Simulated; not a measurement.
Input and command of a calculation (plane waves; scalar-relativistic PAW potentials unless the input names others):

```yaml
crystal:
  lattice:
    - [3.8812990816, 0.0, 0.0]
    - [-1.9406495408, 3.3613036043, 0.0]
    - [0.0, 0.0, 5.4928000639]
  atoms:
    - { symbol: Cu, position: [0.0, 0.0, 0.0] }
    - { symbol: Cu, position: [0.3333333333, 0.6666666667, 0.6605287045] }
    - { symbol: Cu, position: [0.6666666667, 0.3333333333, 0.3394712955] }
    - { symbol: P, position: [0.3333333333, 0.6666666667, 0.2353357956] }
    - { symbol: P, position: [0.6666666667, 0.3333333333, 0.7646642044] }
basis:
  ecutwfc: 420
  ecutrho_ratio: 1
kpoints:
  mp_grid: { grid: [12, 12, 8] }
hamiltonian:
  xc: pbe
scf:
  occupations: { method: gaussian, width: 0.1 }
  max_iter: 100
output:
  forces: true
  eigenvalues: true
  stress: true
```

```bash
dft run input.yaml --threads 1 --pin off --max-ram 2560MiB --backend cpu --events-out ev --progress --plain --runs-dir out
```

Abridged log:
```
Basis set: ecut = 420 eV, 1459 PW (Γ), exchange–correlation on 40×40×60 points (8 copies of the dense FFT grid, shifted against one another)
Bands: 41, of which v1, the nominal top of the filled ones, is band 34 counted from 1 (33 counted from 0)
Symmetry: 12 space group operations
k-points: 131 of 1152
SCF iter   1: F=—  HF=-21392.243048 eV  |F-HF|=—  |Δ(HF+E_count)|=         —  Δρ=1.57e-2  dr2=1.15e-1  ethr=1.77e-3  ⟨swp⟩=6.9  Hψ=22414  notcnv=0  defer=51
SCF iter   2: F=—  HF=-21392.270537 eV  |F-HF|=—  |Δ(HF+E_count)|=   2.75e-2  Δρ=2.12e-2  dr2=1.74e-1  ethr=1.71e-4  ⟨swp⟩=2.0  Hψ=11155  notcnv=0  defer=248
SCF iter   3: F=—  HF=-21392.228636 eV  |F-HF|=—  |Δ(HF+E_count)|=   4.19e-2  Δρ=6.91e-3  dr2=2.10e-2  ethr=1.71e-4  ⟨swp⟩=2.0  Hψ=9853  notcnv=0  defer=248
SCF iter   4: F=—  HF=-21392.223992 eV  |F-HF|=—  |Δ(HF+E_count)|=   4.64e-3  Δρ=2.02e-3  dr2=1.95e-3  ethr=3.13e-5  ⟨swp⟩=2.3  Hψ=8298  notcnv=0  defer=193
SCF iter   5: F=—  HF=-21392.223537 eV  |F-HF|=—  |Δ(HF+E_count)|=   4.55e-4  Δρ=2.07e-4  dr2=2.29e-5  ethr=2.91e-6  ⟨swp⟩=2.0  Hψ=7401  notcnv=0  defer=193
SCF iter   6: F=—  HF=-21392.223376 eV  |F-HF|=—  |Δ(HF+E_count)|=   1.61e-4  Δρ=8.40e-5  dr2=6.09e-6  ethr=3.41e-8  ⟨swp⟩=2.1  Hψ=9565  notcnv=0  defer=193
SCF iter   7: F=—  HF=-21392.223376 eV  |F-HF|=—  |Δ(HF+E_count)|=   2.45e-9  Δρ=2.70e-5  dr2=2.88e-7  ethr=9.09e-9  ⟨swp⟩=2.2  Hψ=6981  notcnv=0  defer=193
SCF iter   8: F=-21392.223376 eV  HF=-21392.223376 eV  |F-HF|=1.59e-8  |Δ(HF+E_count)|=   1.21e-7  Δρ=5.95e-6  dr2=1.95e-8  ethr=1.49e-10  ⟨swp⟩=9.8  Hψ=23597  notcnv=0
SCF 1 converged in 8 iterations: F = -21392.223376 eV  dr2 = 1.95e-8
SCF converged after 8 iterations
Free energy (F): -21392.223376 eV
Harris-Foulkes:  -21392.223376 eV  (|F-HF|=1.59e-8)
Internal energy: -21392.213498 eV  (E = F + TS)
E sigma→0 (E₀):  -21392.218437 eV
Entropy (-TS):   -0.009878 eV (-1.976 meV/atom)
Fermi energy:    12.361036 eV
--- Forces (eV/Å), atoms counted from 1 ---
  atom   1  Cu     0.00000000     0.00000000     0.00000000
  atom   2  Cu     0.00000000     0.00000000     0.14599901
  atom   3  Cu     0.00000000     0.00000000    -0.14599901
  atom   4  P      0.00000000     0.00000000    -0.04204216
  atom   5  P      0.00000000     0.00000000     0.04204216
--- Stress (GPa, compression-positive) ---
       46.458101       0.000000       0.000000
        0.000000      46.458101       0.000000
        0.000000       0.000000      48.147725
  P = ⅓ Tr σ = 47.0213 GPa (470.213 kbar)
```

What should be changed?

The fault is a density cutoff too low for products of the waves, which reach up to 4 times the waves' cutoff (basis.ecutrho_ratio: not typed → 1, the first being the value of the sound run). Setting it back cures it. The log, from which this was withheld above, says: «Warning: basis.ecutrho_ratio = 1 (ecutrho = 420 eV) is below the records' recommended 1680 eV» «settings of this run that can trade accuracy for cost: basis.ecutrho_ratio < 4. Do not mix this run's numbers with those of runs without the same settings; the input reference describes each key» The run converged all the same, with an energy at zero smearing 1.2 eV/atom below the reference's, pressure 47.02 GPa, largest force 0.146 eV/Å, no gap on the mesh, so convergence alone doesn't show that an input is right. A reference run on usual settings, whose relaxation ended at this geometry, converged, and the end of its own relaxation has pressure 0.00 GPa, largest force 0.003 eV/Å, no gap on the mesh.

It took 31 s on 1 thread of Arm Neoverse V2 (shared host), peak memory 0.53 GiB.